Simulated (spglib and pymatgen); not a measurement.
An unreduced description of a crystal follows.

```
CELL_PARAMETERS angstrom
      3.68309     0.00000     0.00000
      0.00000     3.68309     0.00000
      3.68309     0.00000     3.68309
ATOMIC_POSITIONS crystal
  Cu 0.27325 0.14616 0.81626
  Cu 0.27325 0.14616 0.31626
  Cu 0.77325 0.64616 0.81626
  Pt 0.77325 0.64616 0.31626
```

Task: Find the space group, the conventional cell and the occupied Wyckoff positions.

Result: Cubic, point group m-3m, Pearson symbol cP4, Cu3Au type structure; the primitive cell holds 4 atoms. Sites, in one of the equivalent choices of origin:

Space group Pm-3m (No. 221); a = 3.6831 Å, b = 3.6831 Å, c = 3.6831 Å, α = 90.00°, β = 90.00°, γ = 90.00°

| atom | site | symmetry | x | y | z |
|---|---|---|---|---|---|
| Cu | 3c | 4/mm.m | 0.0000 | 0.5000 | 0.5000 |
| Pt | 1a | m-3m | 0.0000 | 0.0000 | 0.0000 |

The structure is the DFT-relaxed one (GGA, GGA+U or r2SCAN) of Materials Project entry mp-12086. Worked out with spglib and pymatgen to 0.01 Å.
